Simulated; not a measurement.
Input file for the program:

Input:
```yaml
crystal:
  lattice:
    - [0.0, 1.92, 1.92]
    - [1.92, 0.0, 1.92]
    - [1.92, 1.92, 0.0]
  atoms:
    - { symbol: Ir, position: [0.0, 0.0, 0.0] }
kpoints:
  mp_grid: { grid: [15, 15, 15] }
basis: { xc_grid: 2 }
hamiltonian:
  xc: pbe
  dispersion: d3bj
  pseudopotentials: { kind: paw }
scf:
  occupations: { method: gaussian, width: 0.1 }
relax:
  f_tol: 0.02
  max_steps: 150
  cell: {}
output: { eigenvalues: true }
```

Output (shortened):

```
Pseudopotential: Ir, paw, valence charge 17
Functional definition: PBE
Crystal: 1 atoms, lattice volume = 14.156 Å³
Basis set: ecut = 420 eV, 283 PW (Γ), exchange–correlation on 40×40×40 points (8 copies of the dense FFT grid, shifted against one another)
Bands: 13, of which v1, the nominal top of the filled ones, is band 9 counted from 1 (8 counted from 0)
Symmetry: 48 space group operations
Space group: Fm-3m (ITA 225), of the structure as read, at distance tolerance 2.4e-5 Å
k-points: 120 of 3375
SCF iter   1: F=—  HF=-11936.042439 eV  |F-HF|=—  |Δ(HF+E_count)|=         —  Δρ=3.97e-3  dr2=2.96e-4  ethr=1.77e-3  ⟨swp⟩=5.0  Hψ=7885  notcnv=0
preconditioner: auto → none
SCF iter   2: F=—  HF=-11936.043039 eV  |F-HF|=—  |Δ(HF+E_count)|=   6.00e-4  Δρ=2.05e-3  dr2=8.26e-5  ethr=1.74e-6  ⟨swp⟩=2.4  Hψ=3253  notcnv=0
SCF iter   3: F=—  HF=-11936.043333 eV  |F-HF|=—  |Δ(HF+E_count)|=   2.94e-4  Δρ=4.71e-4  dr2=2.81e-5  ethr=4.86e-7  ⟨swp⟩=2.0  Hψ=2073  notcnv=0
SCF iter   4: F=—  HF=-11936.043326 eV  |F-HF|=—  |Δ(HF+E_count)|=   7.74e-6  Δρ=1.03e-4  dr2=1.24e-6  ethr=1.65e-7  ⟨swp⟩=2.3  Hψ=2127  notcnv=0
iter 5 did not close the SCF: its close was put off for the readings that it lacked (scf_convergence_deferred on its scf_iter line)
SCF iter   5: F=-11936.043325 eV  HF=-11936.043325 eV  |F-HF|=3.94e-8  |Δ(HF+E_count)|=   3.61e-7  Δρ=3.10e-5  dr2=8.32e-8  ethr=7.31e-9  ⟨swp⟩=2.3  Hψ=1973  notcnv=0
SCF iter   6: F=-11936.043325 eV  HF=-11936.043325 eV  |F-HF|=6.37e-11  |Δ(HF+E_count)|=   1.89e-8  Δρ=1.03e-6  dr2=8.67e-11  ethr=4.90e-10  ⟨swp⟩=3.6  Hψ=5650  notcnv=0
SCF 1 converged in 6 iterations: F = -11936.043325 eV  dr2 = 8.67e-11
relax step   1: F+E_penalty+E_count = -11936.04332513 eV  Δ(F+E_penalty+E_count) = +0.000e0 eV  max|allowed force component| = 0.000e0 eV/Å  Δτ_max = 0.0000 Å  P = +0.056 GPa  Ω = 14.156 Å³  (6 SCF iters, dr2 threshold 1.00e-7 eV, accepted)
Crystal: 1 atoms, lattice volume = 14.162 Å³
iter 1 solved again at ethr=1.13e-10 eV; its pass at ethr=3.10e-3 eV (dr2=1.92e-8 eV) is discarded
SCF iter   1: F=—  HF=-11936.043321 eV  |F-HF|=—  |Δ(HF+E_count)|=         —  Δρ=1.78e-5  dr2=2.35e-8  ethr=1.13e-10  ⟨swp⟩=3.0  Hψ=10664  notcnv=0
preconditioner: auto → none
SCF iter   2: F=-11936.043321 eV  HF=-11936.043321 eV  |F-HF|=1.79e-9  |Δ(HF+E_count)|=   1.62e-7  Δρ=8.00e-6  dr2=2.27e-9  ethr=4.68e-11  ⟨swp⟩=2.1  Hψ=5214  notcnv=0
SCF 2 converged in 2 iterations: F = -11936.043321 eV  dr2 = 2.27e-9
relax step   2: F+E_penalty+E_count = -11936.04332106 eV  Δ(F+E_penalty+E_count) = +4.070e-6 eV  max|allowed force component| = 0.000e0 eV/Å  Δτ_max = 0.0000 Å  P = -0.101 GPa  Ω = 14.162 Å³  energy of the carried Pulay correction = -3.253e-6 eV  (2 SCF …
Crystal: 1 atoms, lattice volume = 14.158 Å³
iter 1 solved again at ethr=3.51e-11 eV; its pass at ethr=3.10e-3 eV (dr2=5.96e-9 eV) is discarded
SCF iter   1: F=—  HF=-11936.043324 eV  |F-HF|=—  |Δ(HF+E_count)|=         —  Δρ=7.89e-6  dr2=8.59e-9  ethr=3.51e-11  ⟨swp⟩=3.4  Hψ=10790  notcnv=0
preconditioner: auto → none
SCF iter   2: F=—  HF=-11936.043324 eV  |F-HF|=—  |Δ(HF+E_count)|=   1.63e-7  Δρ=1.37e-6  dr2=9.71e-11  ethr=3.51e-11  ⟨swp⟩=2.2  Hψ=2378  notcnv=0
SCF iter   3: F=—  HF=-11936.043324 eV  |F-HF|=—  |Δ(HF+E_count)|=  3.64e-12  Δρ=6.11e-7  dr2=1.47e-11  ethr=1.00e-12  ⟨swp⟩=5.0  Hψ=5719  notcnv=0
SCF iter   4: F=-11936.043324 eV  HF=-11936.043324 eV  |F-HF|=3.64e-12  |Δ(HF+E_count)|=  9.09e-12  Δρ=2.95e-8  dr2=2.83e-14  ethr=1.00e-12  ⟨swp⟩=4.7  Hψ=5334  notcnv=0
SCF 3 converged in 4 iterations: F = -11936.043324 eV  dr2 = 2.83e-14
relax step   3: F+E_penalty+E_count = -11936.04332433 eV  Δ(F+E_penalty+E_count) = +7.932e-7 eV  max|allowed force component| = 0.000e0 eV/Å  Δτ_max = 0.0000 Å  P =  0.000 GPa  Ω = 14.158 Å³  energy of the carried Pulay correction = -1.169e-6 eV  (4 SCF iters, accepted)
Crystal: 1 atoms, lattice volume = 14.158 Å³
iter 1 solved again at ethr=5.52e-8 eV; its pass at ethr=3.10e-3 eV (dr2=9.39e-6 eV) is discarded
SCF iter   1: F=—  HF=-11936.043324 eV  |F-HF|=—  |Δ(HF+E_count)|=         —  Δρ=4.47e-7  dr2=1.57e-11  ethr=5.52e-8  ⟨swp⟩=3.0  Hψ=11862  notcnv=0
preconditioner: auto → none
SCF iter   2: F=—  HF=-11936.043324 eV  |F-HF|=—  |Δ(HF+E_count)|=   2.58e-7  Δρ=3.87e-7  dr2=1.57e-11  ethr=1.00e-12  ⟨swp⟩=3.1  Hψ=3131  notcnv=0
SCF iter   3: F=-11936.043324 eV  HF=-11936.043324 eV  |F-HF|=0.00e0  |Δ(HF+E_count)|=  5.46e-12  Δρ=1.94e-7  dr2=3.47e-12  ethr=1.00e-12  ⟨swp⟩=3.8  Hψ=5905  notcnv=0
SCF 4 converged in 3 iterations: F = -11936.043324 eV  dr2 = 3.47e-12
relax step   4: F+E_penalty+E_count = -11936.04332433 eV  Δ(F+E_penalty+E_count) = -3.638e-12 eV  max|allowed force component| = 0.000e0 eV/Å  Δτ_max = 0.0000 Å  P = +0.000 GPa  Ω = 14.158 Å³  stress off target by 9.89e-5 GPa  SCF on the basis re-selected at …
basis re-selected at this cell: Δ(F+E_penalty+E_count) = -3.638e-12 eV, ΔP = +0.000 GPa vs the last step
SCF converged after 3 iterations
Stability not checked: this state was not tested for a lower state beside it, because too few of the mixer's solves of this state at the end of the SCF gave a …
Free energy (F): -11936.043324 eV
Harris-Foulkes:  -11936.043324 eV  (|F-HF|=0.00e0)
Internal energy: -11936.038186 eV  (E = F + TS)
E sigma→0 (E₀):  -11936.040755 eV
Entropy (-TS):   -0.005138 eV (-5.138 meV/atom)
Fermi energy:    25.860507 eV
--- Per-component energies (eV) ---
  E_band       = -82.804497
  E_kinetic    = 623.478960
  E_local      = -1064.414507  (includes V_loc(G=0)·N_el)
  E_nonlocal   = 72.580942
  E_hartree    = 408.954163
  E_xc         = -268.247580
  E_vxc        = -300.479794  (∫ρ·V_xc dr)
  E_paw        = -9223.419492  (= ΣΔE_a)
  E_vpaw       = -231.878408  (= ΣTr[D̂ρ^β])
  E_aug_tail   = 0.000055  (compensation charges beyond the density's cutoff)
  E_ewald      = -2484.235999
  E_disp       = -0.734728  (pairwise vdW)
  E_smearing   = -0.005138  (= −TS)
  E_closure    = 0.000000  (closes the sum)
  Σ components = -11936.043324   (vs F -11936.043324, Δ=0.00e0)
  [band-id]    e_kinetic+e_local+e_nonlocal+2·e_hartree+e_vxc+e_vpaw+e_augmentation_tail = -82.804427   (vs E_band -82.804497, Δ=7.05e-5)
--- Forces (eV/Å), atoms counted from 1 ---
  atom   1  Ir     0.00000000     0.00000000     0.00000000
  max |Σ_I F_I| component: 0.0 eV/Å
--- Stress (GPa, compression-positive) ---
        0.000099       0.000000       0.000000
        0.000000       0.000099       0.000000
        0.000000       0.000000       0.000099
  P = ⅓ Tr σ = 0.0001 GPa (0.001 kbar)
--- Band table (eV; the first three rows and the last of 120) ---
  k-point 0: bands = ["-67.0729", "-23.5567", "-23.5567", "-23.5567", "14.6851", "21.9155", "21.9155", "21.9155", "24.6066", "24.6066", "39.4063", "44.9151", "44.9151"]
  k-point 1: bands = ["-67.0701", "-23.5922", "-23.5616", "-23.5616", "14.8836", "21.8095", "22.0004", "22.0004", "24.5511", "24.5511", "39.7490", "44.0248", "45.2453"]
  k-point 2: bands = ["-67.0621", "-23.6916", "-23.5753", "-23.5753", "15.4480", "21.5583", "22.2064", "22.2064", "24.4523", "24.4523", "40.6430", "42.3710", "46.1976"]
  k-point 119: bands = ["-66.9857", "-24.0971", "-24.0614", "-23.8470", "19.5436", "20.5879", "21.2508", "24.0508", "27.1769", "33.3581", "34.5957", "35.6235", "39.3141"]
--- Relaxed structure (3 steps of the walk, 2 accepted, 1 SCFs on fresh bases) ---
  F+E_penalty+E_count = -11936.04332433 eV   max|allowed force component| = 0.000e0 eV/Å   (the final SCF, on the basis selected at the relaxed cell)
  cell:  # Å, volume = 14.1579 Å³
    - [0.0, 1.9200965878935632, 1.9200965878935632]
    - [1.9200965878935632, 0.0, 1.9200965878935632]
    - [1.9200965878935632, 1.9200965878935632, 0.0]
  atoms:
    - { symbol: Ir, position: [0.0, 0.0, 0.0] }
```

Cost: about 7 core-seconds (a rough figure) on shared cores.

Symmetry was held in the PBE+D3(BJ) relaxation. The run is not spin-polarised. The pairwise dispersion correction was not fitted to metals. Scalar-relativistic: spin–orbit coupling is off unless named, which matters more the heavier the elements.

Potentials: the later of the program's two PAW sets.

The program is a plane-wave DFT code.
